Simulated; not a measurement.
Ti$_{2}$NOS:
```xyz
5
Lattice="3.0669 0.0000 0.0000 -1.5334 2.6560 0.0000 0.0000 0.0000 36.0000" Properties=species:S:1:pos:R:3 pbc="T T F"
O      0.0000     0.0000    15.5540
Ti     0.0000     1.7707    16.4438
N      1.5334     0.8853    17.6808
Ti     0.0000     0.0000    18.8916
S      0.0000     1.7707    20.4460
```
The layer is periodic in x and y and isolated along z.

Relaxed with r²SCAN+D4.

**Question.** All from plane-wave PAW r²SCAN+D4, unless another level is named. Give the electronic character.

**Answer.** metallic.

**Question.** And the work function?

**Answer.** 5.72 from the upper, 5.56 eV from the lower vacuum level.

Space group P3m1 (Janus MXene-type). The layer was typed in or built on a layer type; whether it exists free-standing was not checked. Symmetry was held in the r²SCAN+D4 relaxation; its stability against distortions is not shown here. The workflow began spin-polarised and lost its moments. The compound may be a true metal, but semilocal functionals without U, or a wrong spin order, can also close a gap.

Potentials: the later of the program's two PAW sets.
